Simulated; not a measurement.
A starting guess for ZrN:

```xyz
2
Lattice="0.0000 2.2291 2.2291 2.2291 0.0000 2.2291 2.2291 2.2291 0.0000" Properties=species:S:1:pos:R:3 pbc="T T T"
N      0.0000     0.0000     0.0000
Zr     2.2291     2.2291     2.2291
```

### Question
What pressure does PBEsol in a plane-wave PAW code find here?

### Answer
19.3 GPa.

### Question
Cell and atoms are relaxed under the start's symmetry. What changes?

### Answer
The volume grows by 6.5 % and the energy changes by -41 meV/atom; space group Fm-3m. Structure at the end of this first relaxation, on a coarse k-mesh:
```xyz
2
Lattice="0.0000 2.2761 2.2761 2.2761 0.0000 2.2761 2.2761 2.2761 0.0000" Properties=species:S:1:pos:R:3 pbc="T T T"
N      0.0000     0.0000     0.0000
Zr     2.2761     2.2761     2.2761
```

The PBEsol relaxation kept the symmetry of its start. The run is not spin-polarised.

Potentials: the later of the program's two PAW sets.
